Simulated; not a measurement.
HfO2 (fluorite), relaxed with HSE06 (plane waves, PAW): a = b = c = 5.0561 Å, α = β = γ = 90.00°.

```
Quantity              Value
--------------------  -----
gap (eV)               5.41
B₀ by P(V) fit (GPa)    271
```

Problem. The same phase is relaxed and computed with PBEsol in the same code. What are the cell and these values now?

Solution. a = b = c = 5.044 Å, α = β = γ = 90.00°.

gap (eV): 3.69
B₀ by P(V) fit (GPa): 264

Not the usual ambient phase: HfO2, fluorite. All cells were relaxed under the symmetry of their starts (and spin orders); stability against distortions was not tested throughout. Rows with no word on spin ran without spin polarisation. Scalar-relativistic: spin–orbit coupling is off unless named, which matters more the heavier the elements.

Potentials: the later of the program's two PAW sets.

The program is a plane-wave DFT code.
